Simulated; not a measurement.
**How far is this In2Au from the hull?**

All numbers below come from DFT PBE, scalar-relativistic, plane waves, PAW. All cells share a 420 eV cutoff and Γ-centred k meshes spaced at most about 0.3 Å⁻¹ (about 0.25 or finer for metals, 2π included). No spin polarisation.

Energies over the elements count from the elements' standard structures at the same level, with no fitted energy shifts.

All energies are static (0 K, no zero-point motion). Spin–orbit coupling, which can matter for Au, is left out.

The competitors are the elements and 4 reference phases of this chemical system (from databases or known types: In2Au, In2Au3, In3Au10, InAu3), relaxed at the same level; some compounds that the Crystallography Open Database lists (In3Au7, In4Au9) aren't among them, so the margin is a lower bound.

The candidate was reached from: Hg2Rh type (P4/mmm).

```cif
data_structure
_symmetry_space_group_name_H-M 'P4/mmm'
_symmetry_Int_Tables_number 123
_cell_length_a 4.5772
_cell_length_b 4.5772
_cell_length_c 3.7184
_cell_angle_alpha 90.000
_cell_angle_beta 90.000
_cell_angle_gamma 90.000
_cell_volume 77.90
loop_
_atom_site_label
_atom_site_type_symbol
_atom_site_symmetry_multiplicity
_atom_site_Wyckoff_symbol
_atom_site_fract_x
_atom_site_fract_y
_atom_site_fract_z
_atom_site_occupancy
In1 In 2 e 0.00000 0.50000 0.50000 1
Au1 Au 1 a 0.00000 0.00000 0.00000 1
```

**Question.** Is it stable, and against what?

**Answer.** Not the lowest form: another structure of the same formula lies lower. Its formation energy is -0.081 eV/atom. The lowest competing phase at this composition is this:

| phase | space group | source | share of atoms | ΔE_f (eV/atom) |
| --- | --- | --- | --- | --- |
| In2Au | Fm-3m (No. 225) | Materials Project | 1.0000 | -0.244 |

The candidate lies 163 meV/atom above this phase (162 meV/atom from unrounded values). Its margin to the true hull is at least that. The candidate matches no cell in the subsets of the Crystallography Open Database and the Materials Project at hand. It is metastable at best. Whether it is a true minimum wasn't tested by phonons.
